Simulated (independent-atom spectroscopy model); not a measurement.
**Ion backscattering of Y₂MnFeO₆**

Material: Y₂MnFeO₆, density 5.426 g/cm³ (from a DFT-relaxed cell). Calculated for a thin film: kinematic factor at the mean atomic weight, Rutherford cross section in the laboratory frame with L'Ecuyer screening, area = atoms × cross section. Energy loss, isotope splitting and nuclear resonances are left out, resolution is ideal, and atoms about as light as the ion give no peak.

Input settings:

```yaml
task: "rbs"
elements: ["Y", "Mn", "Fe", "O"]
counts: [2, 1, 1, 6]
density: 5.426   # g/cm^3
ion: "He"
ion_energy: 2.0   # MeV
scattering_angle: 150   # deg
```

Conditions: 2 MeV ⁴He ions, scattering angle 150°.

```csv
energy (keV),assignment,relative intensity,kinematic factor,cross section (b/sr)
770,O,11.4,0.3848,0.0850
1523,Mn,20.5,0.7615,0.918
1530,Fe,22.2,0.7649,0.993
1690,Y,100.0,0.8452,2.24
```

Question: How do the shares of the listed intensity compare with the atomic fractions?

Answer: Y: 64.9 % of the intensity, 20.0 % of the atoms; Fe: 14.4 % of the intensity, 10.0 % of the atoms; Mn: 13.3 % of the intensity, 10.0 % of the atoms; O: 7.4 % of the intensity, 60.0 % of the atoms. The Rutherford cross section grows roughly as Z².
